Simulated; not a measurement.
SiRu:
```cif
data_RuSi
_chemical_formula_sum 'Si1 Ru1'
_space_group_name_H-M_alt 'Pm-3m'
_space_group_IT_number 221
_space_group_name_Hall '-P 4 2 3'
_cell_length_a 2.89318
_cell_length_b 2.89318
_cell_length_c 2.89318
_cell_angle_alpha 90.000
_cell_angle_beta 90.000
_cell_angle_gamma 90.000
loop_
_atom_site_label
_atom_site_type_symbol
_atom_site_symmetry_multiplicity
_atom_site_Wyckoff_symbol
_atom_site_fract_x
_atom_site_fract_y
_atom_site_fract_z
_atom_site_occupancy
Si1 Si 1 b 0.50000 0.50000 0.50000 1
Ru1 Ru 1 a 0.00000 0.00000 0.00000 1
```

Relaxed with LDA.

Question: Decompose the optical modes at the zone centre into irreducible representations, and say which are infrared and Raman allowed.

Answer: Point group m-3m: Γ_opt = T1u. Infrared: T1u. Raman: none.

Question: Assign frequencies (DFPT, the unnamed program at the LDA level (PAW)).

Answer: T1u 241 cm⁻¹.

The first step of the workflow began from a Materials Project structure, measured or hypothetical; the Crystallography Open Database copy checked does not list it. Its standing as an ambient phase is unchecked. The LDA relaxation kept the symmetry of its start; whether a distortion lowers the energy is not shown. No spin polarisation was allowed. As this level gives no gap, phonon frequencies hold no LO–TO term and depend on the k-mesh and smearing (Fermi–Dirac, 0.1 eV here).

Potentials: the earlier of the program's two PAW sets. The files were generated under PBE; for other functionals the program regenerates the frozen cores, and for LDA and PBEsol the local potential too.
